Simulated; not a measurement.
HgO:
```
CELL_PARAMETERS angstrom
      6.58147     0.00000     0.00000
      0.00000     5.38607     0.00000
      0.00000     0.00000     3.47691
ATOMIC_POSITIONS crystal
  Hg 0.61448 0.75000 0.74976
  Hg 0.38552 0.25000 0.25024
  Hg 0.88552 0.25000 0.24976
  Hg 0.11448 0.75000 0.75024
  O  0.86380 0.75000 0.08518
  O  0.13620 0.25000 0.91482
  O  0.63620 0.25000 0.58518
  O  0.36380 0.75000 0.41482
```

Relaxed with LDA. Special points in fractions of this cell's reciprocal vectors: Γ (0.000, 0.000, 0.000); X (0.500, 0.000, 0.000); S (0.500, 0.500, 0.000); Y (0.000, 0.500, 0.000); Z (0.000, 0.000, 0.500); U (0.500, 0.000, 0.500); R (0.500, 0.500, 0.500); T (0.000, 0.500, 0.500).

List the band energies nearest the valence-band maximum at these points for DFT-LDA with PAW potentials.

In eV from the valence-band maximum; about four levels below and three above (degenerate sets whole), none deeper than 8.9 eV; points with the same levels are listed once.

```tsv
k	below	above
Γ	-1.44 -1.01 -1.01 -0.95	1.29 2.83 4.41
X	-1.28 -1.28 -0.97 -0.97	2.52 2.52 4.43 4.43
S	-0.49 -0.49 -0.49 -0.49	3.00 3.00 3.00 3.00
Y	-0.25 -0.25 -0.10 -0.10	1.84 1.84 3.50 3.50
Z	-1.42 -1.42 -0.93 -0.93	3.96 3.96 4.49 4.49
U	-1.49 -1.49 -1.29 -1.29	3.12 3.12 3.51 3.51
R	-0.68 -0.68 -0.68 -0.68	3.45 3.45 3.45 3.45
T	-0.48 -0.48 -0.16 -0.16	3.95 3.95 4.65 4.65
```

Space group Pnma. The workflow started from a Materials Project entry (that database holds measured and hypothetical structures alike); the Crystallography Open Database files this formula in space group No. 62, but the cells were not matched. Its standing as an ambient phase is unchecked. The LDA relaxation kept the symmetry of its start; whether a distortion lowers the energy is not shown. A crystal of weakly bound chains computed without a dispersion correction: the cell and the soft elastic constants depend strongly on that. Scalar-relativistic: spin–orbit coupling is off unless named, which matters more the heavier the elements.

Potentials: the later of the program's two PAW sets.
